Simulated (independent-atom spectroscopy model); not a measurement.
## X-ray reflectivity of MoSe₂ / GaN

Model calculation of the specular X-ray reflectivity by Parratt recursion with Névot-Croce roughness and Henke factors; no beam divergence or background; θ is the grazing angle of incidence, not 2θ. Photon energy 8047.8 eV; layers from the top.

```csv
layer,density (g/cm³),thickness (nm),roughness of its top (nm)
MoSe₂,5.92,2.24,0.22
GaN,6.15,substrate,0.29
```

(θ (°), log₁₀ R): (0.100, -0.01), (0.150, -0.02), (0.200, -0.02), (0.250, -0.03), (0.300, -0.05), (0.350, -0.52), (0.400, -1.10), (0.450, -1.45), (0.500, -1.73), (0.550, -1.96), (0.600, -2.16), (0.650, -2.33), (0.700, -2.49), (0.750, -2.64), (0.800, -2.77), (0.850, -2.89), (0.900, -3.01), (0.950, -3.11), (1.000, -3.21), (1.050, -3.29), (1.100, -3.38), (1.150, -3.46), (1.200, -3.53), (1.250, -3.60), (1.300, -3.66), (1.350, -3.73), (1.400, -3.79), (1.450, -3.85), (1.500, -3.91), (1.550, -3.96), (1.600, -4.02), (1.650, -4.07), (1.700, -4.13), (1.750, -4.18), (1.800, -4.24), (1.850, -4.29), (1.900, -4.35), (1.950, -4.40), (2.000, -4.46), (2.050, -4.52), (2.100, -4.57), (2.150, -4.63), (2.200, -4.68), (2.250, -4.74), (2.300, -4.80), (2.350, -4.85), (2.400, -4.91), (2.450, -4.96), (2.500, -5.02), (2.550, -5.07), (2.600, -5.12), (2.650, -5.17), (2.700, -5.22), (2.750, -5.27), (2.800, -5.31), (2.850, -5.35), (2.900, -5.40), (2.950, -5.44), (3.000, -5.47), (3.050, -5.51)

The reflectivity stays below one half from 0.35° on. Away from its ends the grid shows no minima deeper than 0.02 in log₁₀ R, and log₁₀ R is -5.5 at 3.05°.
